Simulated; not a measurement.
Data:

GaN:
```yaml
crystal:
  lattice:
    - [0.00000, 2.24918, 2.24918]
    - [2.24918, 0.00000, 2.24918]
    - [2.24918, 2.24918, 0.00000]
  atoms:
    - { symbol: Ga, position: [0.00000, 0.00000, 0.00000] }
    - { symbol: N, position: [0.25000, 0.25000, 0.25000] }
```

This is the HSE06-relaxed structure.

Task: All from the unnamed program at the HSE06 level (PAW), unless another level is named. Predict the band gap.

Result: 3.00 eV (direct).

Task: Predict the gap with spin–orbit coupling.

Result: 2.99 eV (at the special points and the edges found without it).

Task: Predict the valence-band maximum.

Result: at Γ.

Space group F-43m (zinc blende). Symmetry was held in the HSE06 relaxation. The hybrid was solved on a coarse mesh, the path and, where they were found, the r²SCAN edge points; its band edges are the extreme levels among these. Scalar-relativistic: spin–orbit coupling is off unless named, which matters more the heavier the elements.

Potentials: the earlier of the program's two PAW sets. The files were generated under PBE; for other functionals the program regenerates the frozen cores, and for LDA and PBEsol the local potential too.
